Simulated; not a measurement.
PtS:
```
CELL_PARAMETERS angstrom
      3.49561     0.00000     0.00000
      0.00000     3.49561     0.00000
      0.00000     0.00000     6.11118
ATOMIC_POSITIONS crystal
  Pt 0.50000 0.00000 0.50000
  Pt 0.00000 0.50000 0.00000
  S  0.00000 0.00000 0.75000
  S  0.00000 0.00000 0.25000
```

Relaxed with r²SCAN. Special points in fractions of this cell's reciprocal vectors: Γ (0.000, 0.000, 0.000); X (0.000, 0.500, 0.000); M (0.500, 0.500, 0.000); Z (0.000, 0.000, 0.500); R (0.000, 0.500, 0.500); A (0.500, 0.500, 0.500).

Problem. List the band energies nearest the valence-band maximum at these points for plane-wave PAW r²SCAN with spin–orbit coupling.

Solution. In eV from the valence-band maximum; about four levels below and three above (degenerate sets whole), none deeper than 8.9 eV; points with the same levels are listed once.

| k | below | above |
|---|---|---|
| Γ | -1.76 -1.76 -1.66 -1.66 | 3.40 3.40 3.70 3.70 |
| X | -0.46 -0.46 -0.41 -0.41 | 1.43 1.43 2.76 2.76 |
| M | -0.26 -0.26 0.00 0.00 | 0.70 0.70 1.42 1.42 |
| Z | -0.45 -0.45 -0.45 -0.45 | 1.59 1.59 1.59 1.59 |
| R | -1.89 -1.89 -0.54 -0.54 | 2.25 2.25 3.63 3.63 |
| A | -0.33 -0.33 -0.33 -0.33 | 1.87 1.87 1.87 1.87 |

Space group P4_2/mmc. The first step of the workflow began from a Materials Project structure, measured or hypothetical; the Crystallography Open Database files this formula in space group No. 131, but the cells were not matched. Its standing as an ambient phase is unchecked. The r²SCAN relaxation kept the symmetry of its start; its stability against distortions is not shown here. The run is not spin-polarised.

Potentials: the later of the program's two PAW sets.
